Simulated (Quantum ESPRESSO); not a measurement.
Field gradients of Ca(BH4)2 from a PBE PAW density (pw.x of a modified build of Quantum ESPRESSO, JTH datasets) with the all-electron reconstruction of Petrilli and co-workers. The input of pw.x:

```
&CONTROL
  calculation = 'scf'
  prefix = 'x'
  pseudo_dir = './pseudo'
  outdir = './out'
  tprnfor = .true.
/
&SYSTEM
  ibrav = 0
  nat = 22
  ntyp = 3
  ecutwfc = 60
  ecutrho = 240
  occupations = 'fixed'
  nbnd = 28
/
&ELECTRONS
  conv_thr = 1e-11
/
ATOMIC_SPECIES
Ca 40.078 Ca.GGA_PBE-JTH.UPF
B 10.810 B.GGA_PBE-JTH.UPF
H 1.008 H.GGA_PBE-JTH.UPF
CELL_PARAMETERS angstrom
   -2.970865000000     2.970865000000     6.562950000000
    2.970865000000    -2.970865000000     6.562950000000
    2.970865000000     2.970865000000    -6.562950000000
ATOMIC_POSITIONS crystal
Ca     0.000000000000     0.000000000000     0.000000000000
Ca     0.750000000000     0.250000000000     0.500000000000
B      0.219760000000     0.219760000000     0.000000000000
B      0.780240000000     0.780240000000     0.000000000000
B      0.530240000000     0.030240000000     0.500000000000
B      0.969760000000     0.469760000000     0.500000000000
H      0.072050000000     0.309160000000     0.045750000000
H      0.690840000000     0.736590000000     0.762890000000
H      0.263410000000     0.026300000000     0.954250000000
H      0.973700000000     0.927950000000     0.237110000000
H      0.677950000000     0.223700000000     0.737110000000
H      0.059160000000     0.322050000000     0.545750000000
H      0.486590000000     0.940840000000     0.262890000000
H      0.776300000000     0.513410000000     0.454250000000
H      0.145820000000     0.171600000000     0.766960000000
H      0.828400000000     0.595360000000     0.974220000000
H      0.404640000000     0.378860000000     0.233040000000
H      0.621140000000     0.854180000000     0.025780000000
H      0.604180000000     0.871140000000     0.525780000000
H      0.921600000000     0.395820000000     0.266960000000
H      0.345360000000     0.078400000000     0.474220000000
H      0.128860000000     0.654640000000     0.733040000000
K_POINTS automatic
5 5 5 0 0 0
```
Geometry: a computed entry of the Materials Project; it was not checked against measured cells. It is Ca(BH4)2 in I-42d; whether this form has been observed was not checked. Stability against distortions was not tested. Forces on the atoms reach 0.11 eV/Å at this level.

Vzz is the sum of three terms, each taken along its main axis: the smooth valence density, the ions (nucleus and frozen core) with the augmentation charges of all other spheres, and the all-electron minus smooth density in the atom's own sphere. The split hangs on the datasets.  Cores are frozen. Against all-electron runs on small test molecules, this scheme's |Vzz| missed by −3 to +1 % on H. Ca had no test against all-electron runs.

```
site                                  smooth valence density  ions and other spheres  own sphere  Vzz (a.u.)
------------------------------------  ----------------------  ----------------------  ----------  ----------
Ca (atoms 1, 2)                                       -0.039                   0.037           ?           ?
H1 (atoms 7, 8, 9, 10, 11, 12, …)                     -0.228                   0.404           ?           ?
H2 (atoms 15, 16, 17, 18, 19, 20, …)                  -0.377                   0.561           ?           ?
```

**Question.** Fill in the missing entries.

**Answer.** 
- Ca (atoms 1, 2), own sphere: -0.041
- Ca (atoms 1, 2), Vzz (a.u.): -0.043
- H1 (atoms 7, 8, 9, 10, 11, 12, …), own sphere: -0.001
- H1 (atoms 7, 8, 9, 10, 11, 12, …), Vzz (a.u.): 0.176
- H2 (atoms 15, 16, 17, 18, 19, 20, …), own sphere: -0.001
- H2 (atoms 15, 16, 17, 18, 19, 20, …), Vzz (a.u.): 0.184
